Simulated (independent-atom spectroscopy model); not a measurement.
Simulated without chemical shifts from Dirac-Slater cross sections, dipole angular factors and TPP-2M paths; analyser transmission is flat. The TPP-2M gap parameter is 7.8 eV. Listed are full shells bound by more than 14 eV, with kinetic energy above 150 eV and area above 1 % of the strongest (a doublet is listed only if both partners pass the cuts on binding and kinetic energy, and then whole if its stronger partner passes 1 %); Auger lines and the 2s levels of N, O and F are left out, and shallow levels are bands in real solids. Conditions: photon energy 1486.7 eV, 54.7° between source and analyser; density 3.58 g/cm³.

Q: Every element of the compound shows at least one peak. Which elements are present, and in what ratio?

```csv
binding energy (eV),relative intensity
49.3,11.6
88.6,19.8
532.0,74.5
1303.0,100.0
```

In this model the signal per atom, relative to the largest, is 1.00 for the peak at 1303.0, 0.745 for the peak at 532.0.

A: MgO. Assignments: 49.3 Mg 2p, 88.6 Mg 2s, 532.0 O 1s, 1303.0 Mg 1s. Intensity over signal per atom gives Mg 100.0/1.00 ≈ 100, O 74.5/0.745 ≈ 100, in the ratio 1 : 1.
